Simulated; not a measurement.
Polymorphs of BP, each relaxed with DFT-LDA with PAW potentials:

A: zinc blende (F-43m), a = b = c = 4.4907 Å, α = β = γ = 90.00°

B: P6_222, a = b = 3.2406 Å, c = 6.9008 Å, α = β = 90.00°, γ = 120.00°

C: wurtzite (P6_3mc), a = b = 3.1584 Å, c = 5.2416 Å, α = β = 90.00°, γ = 120.00°

D: Pnma, a = 6.2105 Å, b = 3.1928 Å, c = 5.3255 Å, α = 90.00°, β = 90.00°, γ = 90.00°

E: P6_3/mmc, a = 3.180 Å, b = 3.180 Å, c = 7.871 Å, α = 90.00°, β = 90.00°, γ = 120.00°

### Question
Rank these by energy per atom at 0 K (lowest first), as LDA gives it.

### Answer
A (+0 meV/atom), C (+10 meV/atom), D (+302 meV/atom), B (+467 meV/atom), E (+501 meV/atom)

### Question
Give each one's gap.

### Answer
A 1.14 eV; B no gap; C 0.79 eV; D 0.61 eV; E 0.55 eV.

Typed or built starts, not in the databases checked: B; D; E. Not the usual ambient phase: B; C; D; E. Weakly bound layers computed without a dispersion correction, so the layer spacing and soft constants are ill determined: E. All cells were relaxed under the symmetry of their starts (and spin orders); stability against distortions was not tested throughout.

Energies hold the estimated change up to a 700 eV cutoff; steps of a few meV lie near the error of the meshes.

Potentials: the earlier of the program's two PAW sets. The files were generated under PBE; for other functionals the program regenerates the frozen cores, and for LDA and PBEsol the local potential too.
